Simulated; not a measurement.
KF₂:
```
KF2
1.0
    4.98104     0.00000     0.00000
    0.00000     4.98104     0.00000
    0.00000     0.00000     4.93441
K F
2 4
Direct
  0.50000   0.50000   0.00000
  0.00000   0.00000   0.50000
  0.86272   0.86272   0.00000
  0.13728   0.13728   0.00000
  0.63728   0.36272   0.50000
  0.36272   0.63728   0.50000
```
The run started spin-polarised and ended ferromagnetic.

x, y and z are the axes in which the lattice vectors are written.

Task: Give the high-frequency dielectric tensor and the Born effective charge tensors of the independent atoms from DFPT, PBEsol in a plane-wave PAW code.

Result: 
ε∞:
```
2.14  0.00  0.00
0.00  2.14  0.00
0.00  0.00  1.76
```
Z* of atom 1 (K), rows: field, columns: displacement, in e:
```
1.09  0.22  0.00
0.22  1.09  0.00
0.00  0.00  1.28
```
Z* of atom 3 (F), rows: field, columns: displacement, in e:
```
-0.55  -0.05   0.00
-0.05  -0.55   0.00
 0.00   0.00  -0.64
```

Static charges for comparison (Bader): K1 +0.90, F3 -0.45 e. Born charges measure polarisation by displacement and can exceed these by far.

Space group P4_2/mnm. The first step of the workflow began from a Materials Project structure, measured or hypothetical; the Crystallography Open Database copy checked does not list it. Whether it is the stable phase at ambient conditions was not checked. The PBEsol relaxation kept the symmetry of its start; whether a distortion lowers the energy is not shown. The final state is ferromagnetic, the only order run, not a proven ground state. No Hubbard U is applied.

Potentials: the later of the program's two PAW sets.
